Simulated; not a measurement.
**KHg$_{3}$ from its elements: all-electron against pseudopotential results**

```
K Hg
1.0
    -2.67030    2.67030    4.48827
     2.67030   -2.67030    4.48827
     2.67030    2.67030   -4.48827
K Hg
1 3
Direct
  0.00000 0.00000 0.00000
  0.75000 0.25000 0.50000
  0.25000 0.75000 0.50000
  0.50000 0.50000 0.00000
```

The cell comes from a relaxation on PAW files under the same functional, begun from a database entry that needn't be the ground state.

Level of theory: DFT with PBE, scalar-relativistic, in the program; a Γ-centred 10×10×10 k mesh, Fermi–Dirac smearing of 0.05 eV, no spin polarisation. LAPW: all electrons, basis error target 0.5 meV/atom; PAW: frozen-core files, cutoff 420 eV.

The elements are taken as Hg alpha-Hg, K bcc, each relaxed on PAW files under the same functional and computed by the same method as the compound; zero-point and thermal terms are left out.

Spin–orbit coupling is left out, which matters for the heavy atoms.

Question: What is the formation energy by LAPW, and how far do the other methods lie from it?

Answer: -0.225 eV/atom; PAW -0.1 meV/atom. The compound is bound against these elements; other compounds of the system weren't compared.

Question: Give the LAPW value for one formula unit in kJ/mol.

Answer: -0.225 eV/atom × 4 atoms × 96.485 kJ/(mol·eV) = -86.8 kJ/mol, at zero temperature and without zero-point motion.

Run times: of two timed runs behind this (inputs of 4 atoms), the shorter needed 7 s of wall time and the longer 48 s, on 2 threads of Intel Xeon 6975P-C (Granite Rapids). Launch command: `dft run input.yaml --threads 2 --pin off --max-ram 6144MiB --backend cpu --events-out ev --progress --plain --runs-dir out`. The hosts were shared, and the program was a development build.
